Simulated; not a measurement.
PbF₄:
Space group I4/mmm (No. 139); a = b = 4.378 Å, c = 8.915 Å, α = β = γ = 90.00°

| atom | site | symmetry | x | y | z |
|---|---|---|---|---|---|
| F | 4e | 4mm | 0.0000 | 0.0000 | 0.2230 |
| F | 4c | mmm. | 0.0000 | 0.5000 | 0.0000 |
| Pb | 2a | 4/mmm | 0.0000 | 0.0000 | 0.0000 |
(The calculation used a cell of 5 atoms; values per cell refer to that cell.)

Relaxed at zero pressure with the unnamed program at the PBE level (PAW).

Q: The volume is raised by 6 % and shape and atoms relax at that volume. What pressure results, and how do the axes share the change?

A: -0.3 GPa; a 0.2 %, b 0.2 %, c 5.6 %; the energy rises by 1 meV/atom.

Q: The gap sampled on the k-mesh is 2.05 eV before. And after?

A: 2.10 eV.

Q: Give the new structure.

A: 
Space group I4/mmm (No. 139); a = b = 4.387 Å, c = 9.411 Å, α = β = γ = 90.00°

```csv
atom,site,symmetry,x,y,z
F,4e,4mm,0.0000,0.0000,0.2110
F,4c,mmm.,0.0000,0.5000,0.0000
Pb,2a,4/mmm,0.0000,0.0000,0.0000
```

The phase is kept; no other phase was compared at this pressure.

The workflow started from an entry of the Crystallography Open Database (COD). Whether it is the stable phase at ambient conditions was not checked. Symmetry was held in the PBE relaxation; whether a distortion lowers the energy is not shown. The volume lies over 15 % above that of the usual cell of this phase: another minimum, or an error of the functional. A crystal of weakly bound layers computed without a dispersion correction: the cell and the soft elastic constants depend strongly on that. Scalar-relativistic: spin–orbit coupling is off unless named, which matters more the heavier the elements.

Potentials: the later of the program's two PAW sets.
